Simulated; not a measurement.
Task: Each is relaxed and computed with an electronic-structure code at the r²SCAN level (PAW). Which is the only metal?
A) SiC, Pm-3n (Si on 6c, C on 6d)
B) V5Si3, I4/mcm (V on 16k, V on 4b, Si on 8h, Si on 4a)
C) VBiO4, I4_1/amd (V on 4b, Bi on 4a, O on 16h)
D) SiO2, I4/mmm (Si on 8h, O on 8f, O on 8i)

Result: B, V5Si3, I4/mcm (V on 16k, V on 4b, Si on 8h, Si on 4a). V5Si3: metal; SiO2: gap 6.08 eV; VBiO4: gap 2.87 eV; SiC: gap 2.10 eV (indirect). Typed or built starts, not in the databases checked: SiC, Pm-3n (Si on 6c, C on 6d). Not the usual ambient phase: SiO2, I4/mmm (Si on 8h, O on 8f, O on 8i); VBiO4, I4_1/amd (V on 4b, Bi on 4a, O on 16h); SiC, Pm-3n (Si on 6c, C on 6d). Standing as an ambient phase not checked: V5Si3, I4/mcm (V on 16k, V on 4b, Si on 8h, Si on 4a). Unstable at this level: SiO2, I4/mmm (Si on 8h, O on 8f, O on 8i). All cells were relaxed under the symmetry of their starts (and spin orders); stability against distortions was not tested throughout. Rows with no word on spin ran without spin polarisation. Scalar-relativistic: spin–orbit coupling is off unless named, which matters more the heavier the elements.

Potentials: the later of the program's two PAW sets.
